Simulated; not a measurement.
## Data sheet: C (DFT)

C:
```
CELL_PARAMETERS angstrom
      1.25154     0.72258     6.21250
     -1.25154     0.72258     6.21250
      0.00000    -1.44515     6.21250
ATOMIC_POSITIONS crystal
  C  0.73567 0.73567 0.73567
  C  0.81935 0.81935 0.81935
  C  0.18065 0.18065 0.18065
  C  0.26433 0.26433 0.26433
  C  0.95879 0.95879 0.95879
  C  0.04121 0.04121 0.04121
```

Space group R-3m (No. 166); conventional cell a = 2.5031 Å, b = 2.5031 Å, c = 18.6375 Å, α = 90.00°, β = 90.00°, γ = 120.00°.

Method: DFT-PBEsol with PAW potentials. Geometry: relaxed at this level of theory. Other levels are named where they apply.

Cell and energy:

```
Property             Result
---------------  ----------
Volume per atom     5.62 Å³
Density          3.55 g/cm³
```

Electronic structure:

```
Item                                                                                          Value
--------------------------------------------  -----------------------------------------------------
Band gap                                                                         4.39 eV (indirect)
Valence-band maximum                                                                           at Γ
Conduction-band minimum                       off the standard path, at k = (0.188, -0.445, -0.445)
Smallest direct gap on the standard path                                                    5.15 eV
Electron effective mass                                       0.21, 0.95, 2.7 mₑ (principal values)
Hole effective mass, band 1 of 2 at the edge                        0.65 along x, 0.68 along z (mₑ)
Hole effective mass, band 2 of 2 at the edge                        0.27 along x, 0.68 along z (mₑ)
HSE06 gap on the PBEsol cell                                                                5.68 eV
```

Mechanics:

```
Property                                                                                                     Value
--------------------------------------------  --------------------------------------------------------------------
Bulk modulus (Birch–Murnaghan fit)                                                                         450 GPa
Pressure derivative B′                                                                                         3.7
Elastic constants (relaxed ions, GPa)         C11 = 1200, C12 = 107, C13 = 34.3, C14 = 17.5, C33 = 1290, C44 = 474
Mechanical stability                                                        stable (all eigenvalues of C positive)
Hill bulk and shear moduli                                                                         450 and 531 GPa
Young's modulus                                                                                           1140 GPa
Poisson's ratio                                                                                               0.08
Debye temperature from the elastic constants                                                                2240 K
```

Dielectric response:

```
Quantity                                                     Result
----------------------------------------  -------------------------
Electronic dielectric constant ε∞ (DFPT)  5.74 (xx = yy), 6.00 (zz)
```

Phonons:

```
Item                                           Result
-----------------------------  ----------------------
Highest zone-centre frequency               1308 cm⁻¹
Zone-centre stability          no imaginary mode at Γ
```

The start of the workflow was typed in or built on a structure type; the Crystallography Open Database files this formula in space group No. 166, but the cells were not matched. It is not the phase usual at ambient conditions (space group No. 194, 227). Symmetry was held in the PBEsol relaxation.

Potentials: the earlier of the program's two PAW sets. The files were generated under PBE; for other functionals the program regenerates the frozen cores, and for LDA and PBEsol the local potential too.
